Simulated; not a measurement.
# AlSn: rattling a relaxed structure

The cell was found from a proposed guess, not taken from experiment.

Level of theory: DFT PBE, scalar-relativistic, plane waves, PAW. Cutoff 420 eV; k points 12×12×4 on the computed 4-atom cell (Γ-centred); Gaussian smearing, width 0.10 eV; no spin polarisation.

The cell below (4 atoms, space group P4/nmm (No. 129)) is relaxed within its symmetry.

```
Al Sn
1.0
     3.14107    0.00000    0.00000
     0.00000    3.14107    0.00000
     0.00000    0.00000    9.17419
Al Sn
2 2
Direct
  0.00000 0.50000 0.90250
  0.50000 0.00000 0.09750
  0.50000 0.00000 0.65390
  0.00000 0.50000 0.34610
```

For the test a repeat of it with 8 atoms (edges 3.14, 3.14, 18.35 Å) was strained at random (σ = 1.5 % a component), the atoms were moved at random (σ = 0.10 Å), and all was relaxed again on a coarse 8×8×2 mesh (in the run’s order of axes) with 0.20 eV smearing, with no symmetry imposed.

Task: Is the structure stable against such a distortion?

Result: It doesn't return. The energy falls by 9 meV/atom on that mesh, the volume changes by 0.7 %, and the end has space group Cmce (No. 64) at a loose tolerance. Relaxed again on a 10×10×2 mesh with 0.10 eV smearing, the new structure lies 7 meV/atom below the first (mesh in the axes of the run's cell; the cell below is made exact in the group named). Space group Cmce (No. 64), orthorhombic, a = 4.454 Å, b = 4.471 Å, c = 18.315 Å. Al is surrounded by 4 Al at 2.79–2.80 Å, 4 Sn at 3.04–3.33 Å and 4 Al at 3.16 Å; Sn is surrounded by 4 Al at 3.04–3.33 Å and 5 Sn at 3.16–3.21 Å.

```cif
data_structure
_symmetry_space_group_name_H-M 'Cmce'
_symmetry_Int_Tables_number 64
_cell_length_a 4.4537
_cell_length_b 4.4714
_cell_length_c 18.3148
_cell_angle_alpha 90.000
_cell_angle_beta 90.000
_cell_angle_gamma 90.000
_cell_volume 364.72
loop_
_atom_site_label
_atom_site_type_symbol
_atom_site_symmetry_multiplicity
_atom_site_Wyckoff_symbol
_atom_site_fract_x
_atom_site_fract_y
_atom_site_fract_z
_atom_site_occupancy
Al1 Al 8 f 0.50000 0.68779 0.70402 1
Sn1 Sn 8 f 0.50000 0.14112 0.58043 1
```

Wall time of the runs, where recorded: PBE single point (8 atoms), 8.3 s; PBE cell relaxation (3 runs, 4 to 8 atoms), 43 s to 2.9 min each. They ran on one thread of Intel Xeon 6975P-C (Granite Rapids). Launch command: `dft run input.yaml --threads 1 --pin off --max-ram 2560MiB --backend cpu --events-out ev --progress --plain --runs-dir out`. This isn't a like-for-like benchmark. The hosts were shared with other jobs. The program was a development build.
